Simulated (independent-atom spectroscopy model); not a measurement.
## Microprobe k-ratios of TaBe₂

Material: TaBe₂, density 9.573 g/cm³ (from a DFT-relaxed cell). Simulated microprobe data: single-scattering Monte Carlo (8000 tracks, Dirac elastic cross sections, Joy-Luo stopping), k-ratios against notional pure-element standards, absorption on the way out, no fluorescence or Coster-Kronig feeding. H to Be give no line.

Beam 15 keV at normal incidence, take-off angle 40°.

```tsv
line	mass share (%)	k-ratio	k / mass fraction	escaping fraction	mean depth (nm)
Ta Lα	90.9	0.852	0.94	0.98	110
```

Run: 0.27 s of CPU time on 1 thread of Intel(R) Xeon(R) Processor @ 2.60GHz (shared host), peak memory 0.87 GiB. The time includes the standards where they had not yet been cached.
